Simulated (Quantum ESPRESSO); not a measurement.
Space group Cmcm (No. 63); a = 2.9723 Å, b = 9.9029 Å, c = 7.2911 Å, α = β = γ = 90.00°

| atom | site | symmetry | x | y | z |
|---|---|---|---|---|---|
| F | 8f | m.. | 0.0000 | 0.3721 | 0.0582 |
| F | 4c | m2m | 0.0000 | 0.0721 | 0.2500 |
| Na | 4c | m2m | 0.0000 | 0.7441 | 0.2500 |
| Mg | 4a | 2/m.. | 0.0000 | 0.0000 | 0.0000 |
(The calculation used a cell of 10 atoms; values per cell refer to that cell.)

The geometry is that of Materials Project entry mp-12948, symmetrised and not relaxed again.

Task: What does PBEsol (pw.x of Quantum ESPRESSO, ONCV potentials, no spin-orbit coupling) give for the electronic structure near the Fermi level?

Result: The PBEsol gap is direct, 6.95 eV at Γ. 

The structure is a Materials Project entry; no match was found in the copy of COD used, and its stability was not checked.

Letters of k points follow the standard setting of the lattice, whose axes may be ordered differently from the printed cell.
